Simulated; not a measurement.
Input file for the program:

Input:
```yaml
crystal:
  lattice:
    - [2.9800001285, 0.0, 0.0]
    - [-1.4900000642, 2.5807558145, 0.0]
    - [0.0, 0.0, 5.62028]
  atoms:
    - { symbol: Cd, position: [0.3333333333, 0.6666666667, 0.75] }
    - { symbol: Cd, position: [0.6666666667, 0.3333333333, 0.25] }
kpoints:
  mp_grid: { grid: [13, 13, 6] }
hamiltonian:
  xc: r2scan
  dispersion: d4
  pseudopotentials: { kind: paw }
scf:
  occupations: { method: gaussian, width: 0.1 }
relax:
  f_tol: 0.02
  max_steps: 150
  cell: {}
output: { eigenvalues: true }
```

Output (shortened):

```
Pseudopotential: Cd, paw, valence charge 20
Functional definition: r2SCAN
Crystal: 2 atoms, lattice volume = 43.224 Å³
Basis set: ecut = 500 eV, 1113 PW (Γ), exchange–correlation on 96×96×180 points (64 copies of the dense FFT grid, shifted against one another)
Bands: 24, of which v1, the nominal top of the filled ones, is band 20 counted from 1 (19 counted from 0)
Symmetry: 24 space group operations
Space group: P63/mmc (ITA 194), of the structure as read, at distance tolerance 3.5e-5 Å
k-points: 84 of 1014
SCF iter   1: F=—  HF=-16536.643374 eV  |F-HF|=—  |Δ(HF+E_count)|=         —  Δρ=6.20e-3  dr2=8.30e-3  dr2_τ=1.33e-2  ethr=1.77e-3  ⟨swp⟩=5.3  Hψ=7638  notcnv=0
preconditioner: auto → Kerker (q_TF=auto, 2.693 Å⁻¹)
SCF iter   2: F=—  HF=-16536.650236 eV  |F-HF|=—  |Δ(HF+E_count)|=   6.86e-3  Δρ=3.71e-3  dr2=3.17e-3  dr2_τ=4.96e-4  ethr=2.07e-5  ⟨swp⟩=2.1  Hψ=3120  notcnv=0
SCF iter   3: F=—  HF=-16536.650352 eV  |F-HF|=—  |Δ(HF+E_count)|=   1.15e-4  Δρ=5.30e-4  dr2=1.10e-4  dr2_τ=6.85e-6  ethr=7.93e-6  ⟨swp⟩=2.0  Hψ=3019  notcnv=0
SCF iter   4: F=—  HF=-16536.650443 eV  |F-HF|=—  |Δ(HF+E_count)|=   9.11e-5  Δρ=2.06e-4  dr2=2.90e-5  dr2_τ=3.46e-7  ethr=2.75e-7  ⟨swp⟩=2.7  Hψ=3483  notcnv=0
SCF iter   5: F=—  HF=-16536.650446 eV  |F-HF|=—  |Δ(HF+E_count)|=   3.48e-6  Δρ=1.15e-4  dr2=8.80e-6  dr2_τ=4.47e-8  ethr=7.25e-8  ⟨swp⟩=2.5  Hψ=3034  notcnv=0
SCF iter   6: F=—  HF=-16536.650453 eV  |F-HF|=—  |Δ(HF+E_count)|=   7.04e-6  Δρ=5.45e-5  dr2=1.32e-6  dr2_τ=2.07e-8  ethr=2.20e-8  ⟨swp⟩=2.1  Hψ=2899  notcnv=0
SCF iter   7: F=—  HF=-16536.650455 eV  |F-HF|=—  |Δ(HF+E_count)|=   1.53e-6  Δρ=1.48e-5  dr2=1.21e-7  dr2_τ=1.68e-9  ethr=3.30e-9  ⟨swp⟩=2.0  Hψ=3024  notcnv=0
SCF iter   8: F=-16536.650455 eV  HF=-16536.650455 eV  |F-HF|=7.68e-9  |Δ(HF+E_count)|=   2.44e-7  Δρ=2.62e-6  dr2=2.75e-9  dr2_τ=5.28e-11  ethr=2.50e-10  ⟨swp⟩=5.4  Hψ=8144  notcnv=0
SCF 1 converged in 8 iterations: F = -16536.650455 eV  dr2 = 2.75e-9
relax step   1: F+E_penalty+E_count = -16536.65045525 eV  Δ(F+E_penalty+E_count) = +0.000e0 eV  max|allowed force component| = 6.939e-17 eV/Å  Δτ_max = 0.0000 Å  P = -0.628 GPa  Ω = 43.224 Å³  (8 SCF iters, dr2 threshold 1.00e-7 eV, accepted)
Crystal: 2 atoms, lattice volume = 42.577 Å³
Basis set: ecut = 500 eV, 1101 PW (Γ), exchange–correlation on 96×96×180 points (64 copies of the dense FFT grid, shifted against one another)
iter 1 solved again at ethr=1.55e-6 eV; its pass at ethr=3.10e-3 eV (dr2=6.19e-4 eV) is discarded
SCF iter   1: F=—  HF=-16536.635622 eV  |F-HF|=—  |Δ(HF+E_count)|=         —  Δρ=1.25e-3  dr2=6.06e-4  dr2_τ=1.15e-2  ethr=1.55e-6  ⟨swp⟩=1.8  Hψ=10079  notcnv=0
preconditioner: auto → Kerker (q_TF=auto, 2.700 Å⁻¹)
SCF iter   2: F=—  HF=-16536.651873 eV  |F-HF|=—  |Δ(HF+E_count)|=   1.63e-2  Δρ=3.27e-4  dr2=2.24e-5  dr2_τ=3.52e-6  ethr=1.51e-6  ⟨swp⟩=2.0  Hψ=3706  notcnv=0
SCF iter   3: F=—  HF=-16536.651890 eV  |F-HF|=—  |Δ(HF+E_count)|=   1.61e-5  Δρ=1.96e-4  dr2=1.03e-5  dr2_τ=7.29e-7  ethr=5.60e-8  ⟨swp⟩=2.9  Hψ=3508  notcnv=0
SCF iter   4: F=—  HF=-16536.651903 eV  |F-HF|=—  |Δ(HF+E_count)|=   1.38e-5  Δρ=4.62e-5  dr2=1.01e-6  dr2_τ=2.87e-8  ethr=2.58e-8  ⟨swp⟩=2.0  Hψ=3703  notcnv=0
SCF iter   5: F=-16536.651904 eV  HF=-16536.651904 eV  |F-HF|=1.14e-8  |Δ(HF+E_count)|=   4.42e-7  Δρ=8.75e-6  dr2=3.46e-8  dr2_τ=1.49e-9  ethr=5.00e-10  ⟨swp⟩=5.3  Hψ=8138  notcnv=0
SCF 2 converged in 5 iterations: F = -16536.651904 eV  dr2 = 3.46e-8
relax step   2: F+E_penalty+E_count = -16536.65190384 eV  Δ(F+E_penalty+E_count) = -1.449e-3 eV  max|allowed force component| = 1.527e-16 eV/Å  Δτ_max = 0.0000 Å  P = +0.223 GPa  Ω = 42.577 Å³  energy of the carried Pulay correction = +4.193e-4 eV  (5 SCF …
Crystal: 2 atoms, lattice volume = 42.683 Å³
iter 1 solved again at ethr=3.68e-8 eV; its pass at ethr=3.10e-3 eV (dr2=1.47e-5 eV) is discarded
SCF iter   1: F=—  HF=-16536.651426 eV  |F-HF|=—  |Δ(HF+E_count)|=         —  Δρ=2.70e-4  dr2=2.99e-5  dr2_τ=4.78e-4  ethr=3.68e-8  ⟨swp⟩=2.0  Hψ=9585  notcnv=0
preconditioner: auto → Kerker (q_TF=auto, 2.699 Å⁻¹)
SCF iter   2: F=—  HF=-16536.652012 eV  |F-HF|=—  |Δ(HF+E_count)|=   5.85e-4  Δρ=6.20e-5  dr2=9.00e-7  dr2_τ=2.21e-7  ethr=3.68e-8  ⟨swp⟩=2.0  Hψ=3714  notcnv=0
preconditioner: auto → Resta (q_TF=auto, 2.699 Å⁻¹)
SCF iter   3: F=—  HF=-16536.652013 eV  |F-HF|=—  |Δ(HF+E_count)|=   8.61e-7  Δρ=3.61e-5  dr2=4.29e-7  dr2_τ=3.03e-8  ethr=4.71e-10  ⟨swp⟩=5.8  Hψ=8131  notcnv=0
SCF iter   4: F=-16536.652013 eV  HF=-16536.652013 eV  |F-HF|=1.17e-8  |Δ(HF+E_count)|=   5.11e-7  Δρ=1.00e-5  dr2=5.40e-8  dr2_τ=6.38e-10  ethr=4.71e-10  ⟨swp⟩=2.1  Hψ=7096  notcnv=0
SCF 3 converged in 4 iterations: F = -16536.652013 eV  dr2 = 5.40e-8
relax step   3: F+E_penalty+E_count = -16536.65201313 eV  Δ(F+E_penalty+E_count) = -1.093e-4 eV  max|allowed force component| = 9.136e-17 eV/Å  Δτ_max = 0.0000 Å  P = +0.026 GPa  Ω = 42.683 Å³  energy of the carried Pulay correction = +3.480e-4 eV  (4 SCF …
Crystal: 2 atoms, lattice volume = 42.680 Å³
iter 1 solved again at ethr=1.55e-8 eV; its pass at ethr=3.10e-3 eV (dr2=6.20e-6 eV) is discarded
SCF iter   1: F=—  HF=-16536.651851 eV  |F-HF|=—  |Δ(HF+E_count)|=         —  Δρ=1.31e-4  dr2=1.05e-5  dr2_τ=1.73e-4  ethr=1.55e-8  ⟨swp⟩=2.2  Hψ=9603  notcnv=0
preconditioner: auto → Kerker (q_TF=auto, 2.699 Å⁻¹)
SCF iter   2: F=—  HF=-16536.652044 eV  |F-HF|=—  |Δ(HF+E_count)|=   1.93e-4  Δρ=3.55e-5  dr2=4.20e-7  dr2_τ=7.58e-8  ethr=1.55e-8  ⟨swp⟩=2.2  Hψ=3731  notcnv=0
preconditioner: auto → Resta (q_TF=auto, 2.699 Å⁻¹)
SCF iter   3: F=—  HF=-16536.652044 eV  |F-HF|=—  |Δ(HF+E_count)|=   6.18e-7  Δρ=2.22e-5  dr2=2.27e-7  dr2_τ=1.01e-8  ethr=1.05e-9  ⟨swp⟩=2.3  Hψ=2936  notcnv=0
SCF iter   4: F=—  HF=-16536.652045 eV  |F-HF|=—  |Δ(HF+E_count)|=   2.53e-7  Δρ=1.02e-5  dr2=6.47e-8  dr2_τ=5.80e-10  ethr=5.68e-10  ⟨swp⟩=2.0  Hψ=3026  notcnv=0
SCF iter   5: F=—  HF=-16536.652045 eV  |F-HF|=—  |Δ(HF+E_count)|=   2.32e-8  Δρ=6.77e-6  dr2=2.73e-8  dr2_τ=1.21e-10  ethr=1.62e-10  ⟨swp⟩=2.2  Hψ=2386  notcnv=0
SCF iter   6: F=-16536.652045 eV  HF=-16536.652045 eV  |F-HF|=4.18e-10  |Δ(HF+E_count)|=   1.83e-9  Δρ=4.35e-6  dr2=1.09e-8  dr2_τ=5.10e-11  ethr=3.96e-11  ⟨swp⟩=3.3  Hψ=5717  notcnv=0
SCF 4 converged in 6 iterations: F = -16536.652045 eV  dr2 = 1.09e-8
relax step   4: F+E_penalty+E_count = -16536.65204460 eV  Δ(F+E_penalty+E_count) = -3.146e-5 eV  max|allowed force component| = 2.220e-16 eV/Å  Δτ_max = 0.0000 Å  P = -0.008 GPa  Ω = 42.680 Å³  energy of the carried Pulay correction = +3.477e-4 eV  (6 SCF …
Crystal: 2 atoms, lattice volume = 42.680 Å³
iter 1 solved again at ethr=2.83e-9 eV; its pass at ethr=3.10e-3 eV (dr2=1.13e-6 eV) is discarded
SCF iter   1: F=—  HF=-16536.651708 eV  |F-HF|=—  |Δ(HF+E_count)|=         —  Δρ=3.53e-5  dr2=7.57e-8  dr2_τ=9.68e-7  ethr=2.83e-9  ⟨swp⟩=3.3  Hψ=13196  notcnv=0
preconditioner: auto → Resta (q_TF=auto, 2.699 Å⁻¹)
SCF iter   2: F=—  HF=-16536.651708 eV  |F-HF|=—  |Δ(HF+E_count)|=   2.30e-7  Δρ=1.84e-5  dr2=2.12e-8  dr2_τ=1.70e-8  ethr=1.89e-10  ⟨swp⟩=2.1  Hψ=2957  notcnv=0
SCF iter   3: F=—  HF=-16536.651708 eV  |F-HF|=—  |Δ(HF+E_count)|=   4.47e-8  Δρ=1.45e-6  dr2=5.76e-10  dr2_τ=1.40e-10  ethr=5.30e-11  ⟨swp⟩=2.1  Hψ=3059  notcnv=0
SCF iter   4: F=—  HF=-16536.651708 eV  |F-HF|=—  |Δ(HF+E_count)|=  6.62e-10  Δρ=4.53e-7  dr2=1.12e-10  dr2_τ=4.50e-12  ethr=1.44e-12  ⟨swp⟩=2.0  Hψ=2979  notcnv=0
SCF iter   5: F=-16536.651708 eV  HF=-16536.651708 eV  |F-HF|=3.64e-11  |Δ(HF+E_count)|=  8.73e-11  Δρ=1.86e-7  dr2=5.34e-12  dr2_τ=3.41e-12  ethr=1.00e-12  ⟨swp⟩=3.9  Hψ=8935  notcnv=0
SCF 5 converged in 5 iterations: F = -16536.651708 eV  dr2 = 5.34e-12
relax step   5: F+E_penalty+E_count = -16536.65170779 eV  Δ(F+E_penalty+E_count) = +3.368e-4 eV  max|allowed force component| = 1.295e-16 eV/Å  Δτ_max = 0.0000 Å  P = -0.014 GPa  Ω = 42.680 Å³  stress off target by 2.48e-2 GPa  SCF on the basis re-selected at …
basis re-selected at this cell: Δ(F+E_penalty+E_count) = +3.368e-4 eV, ΔP = -0.006 GPa vs the last step
the relaxation is at rest under the 24 symmetry operations that the run kept from its start: a minimum is not shown …
SCF converged after 5 iterations
Stability not checked: this state was not tested for a lower state beside it, because too few of the mixer's solves of this state at the end of the SCF gave a …
Free energy (F): -16536.651708 eV
Harris-Foulkes:  -16536.651708 eV  (|F-HF|=3.64e-11)
Internal energy: -16536.650314 eV  (E = F + TS)
E sigma→0 (E₀):  -16536.651011 eV
Entropy (-TS):   -0.001394 eV (-0.697 meV/atom)
Fermi energy:    14.933353 eV
--- Per-component energies (eV) ---
  E_band       = -830.040145
  E_kinetic    = 1011.109805
  E_local      = -5840.287360  (includes V_loc(G=0)·N_el)
  E_nonlocal   = 65.459673
  E_hartree    = 2754.779981
  E_xc         = -338.084460
  E_vxc        = -494.518152  (∫ρ·V_xc dr)
  E_paw        = -8208.528478  (= ΣΔE_a)
  E_vpaw       = -1116.573366  (= ΣTr[D̂ρ^β])
  E_aug_tail   = 0.000011  (compensation charges beyond the density's cutoff)
  E_vtau       = 35.209122  (kinetic-family band-sum trace: ∫τ·v_τ [+ j·A + Jᵃ·Aᵃ] dr)
  E_ewald      = -5979.684744
  E_disp       = -0.285202  (pairwise vdW)
  E_core_change = -1.129541  (= ΣΔE_core)
  E_smearing   = -0.001394  (= −TS)
  E_closure    =  0.000000  (closes the sum)
  Σ components = -16536.651708   (vs F -16536.651708, Δ=0.00e0)
  [band-id]    e_kinetic+e_local+e_nonlocal+2·e_hartree+e_vxc+e_vpaw+e_augmentation_tail+e_vtau = -830.040305   (vs E_band -830.040145, Δ=-1.59e-4)
--- Forces (eV/Å), atoms counted from 1 ---
  atom   1  Cd     0.00000000     0.00000000     0.00000000
  atom   2  Cd     0.00000000     0.00000000     0.00000000
  max |Σ_I F_I| component: 3.70e-17 eV/Å
--- Stress (GPa, compression-positive) ---
       -0.008230       0.000000       0.000000
        0.000000      -0.008230       0.000000
        0.000000       0.000000      -0.024838
  P = ⅓ Tr σ = -0.0138 GPa (-0.138 kbar)
--- Band table (eV; the first three rows and the last of 84) ---
  k-point 0: bands = ["-91.2539", "-91.2524", "-51.4050", "-51.3827", "-51.3537", "-51.3537", "-51.3513", "-51.3513", "4.4467", "4.7467", "5.1323", "5.1323", "5.1880", "5.1880", "5.5908", "5.6512", "5.6512", "5.9217", "5.9217", "11.7653", "11.8102", …
  k-point 1: bands = ["-91.2538", "-91.2526", "-51.4035", "-51.3841", "-51.3536", "-51.3536", "-51.3514", "-51.3514", "4.4664", "4.7263", "5.1304", "5.1304", "5.1799", "5.1799", "5.6751", "5.6751", "5.7686", "5.9081", "5.9081", "9.9391", "13.9218", "24.3583", …
  k-point 2: bands = ["-91.2535", "-91.2529", "-51.3994", "-51.3882", "-51.3531", "-51.3531", "-51.3519", "-51.3519", "4.5207", "4.6708", "5.1307", "5.1307", "5.1606", "5.1606", "5.7349", "5.7349", "5.8680", "5.8680", "6.3003", "8.3975", "16.3130", "21.6726", …
  k-point 83: bands = ["-91.2480", "-91.2480", "-51.3980", "-51.3980", "-51.3901", "-51.3901", "-51.3833", "-51.3833", "4.9051", "4.9051", "5.1102", "5.1102", "5.2905", "5.2905", "5.5063", "5.5063", "5.9171", "5.9171", "15.0222", "15.0222", "17.0338", …
--- Relaxed structure (4 steps of the walk, 4 accepted, 1 SCFs on fresh bases) ---
  F+E_penalty+E_count = -16536.65170779 eV   max|allowed force component| = 1.295e-16 eV/Å   (the final SCF, on the basis selected at the relaxed cell)
  cell:  # Å, volume = 42.6800 Å³
    - [2.9753551658873416, -2.8822673237316698e-11, 0.0]
    - [-1.48767758291871, 2.576733158954112, 5.277208810204466e-19]
    - [0.0, 1.14925212856842e-18, 5.566931141546727]
  atoms:
    - { symbol: Cd, position: [0.3333333333333333, 0.6666666666666666, 0.7499999999999999] }
    - { symbol: Cd, position: [0.6666666666666667, 0.33333333333333326, 0.25] }
```

Cost: roughly 60 core-seconds on shared cores.

Space group P6_3/mmc (hcp (Mg type)). The cell was relaxed with r²SCAN+D4 under the symmetry of its start. The pairwise dispersion correction was not fitted to metals. Spin–orbit coupling is left out wherever it is not named.

Potentials: the later of the program's two PAW sets.

The program is a plane-wave DFT code.
